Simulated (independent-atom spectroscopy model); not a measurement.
Calculated: angle-resolved photoelectron peak ratio of a uniform film on a substrate, with effective attenuation lengths from TPP-2M inelastic mean free paths (nominal band gaps) corrected for elastic scattering by the single-scattering albedo, Dirac-Hartree-Slater cross sections, magic-angle geometry in the dipole approximation. Angles are from the surface normal. Film Pt (21.01 g/cm³) on MgO (3.58 g/cm³), photon energy 5414.7 eV, peaks Pt 3d5/2 (film) and Mg 1s (substrate).

Attenuation lengths: 2.38 nm for the film peak in the film, 2.89 nm for the substrate peak in the film and 7.19 nm in the substrate.

Task: The model is R = R∞·[1 − exp(−d/(L_f cos θ))]/exp(−d/(L_s cos θ)), with L_f and L_s the lengths of the film and substrate peaks in the film, and R∞ = 3.482 the ratio of the two bulk signals. How thick is the film?

| emission angle (°) | film/substrate ratio |
| --- | --- |
| 0 | 0.991 |
| 10 | 1.01 |
| 20 | 1.06 |
| 30 | 1.16 |
| 40 | 1.33 |
| 45 | 1.46 |
| 50 | 1.62 |
| 55 | 1.85 |

Result: d = 0.62 nm. At normal emission 1 − exp(−d/L_f) = 0.230 and exp(−d/L_s) = 0.807, which gives R ≈ 0.991.
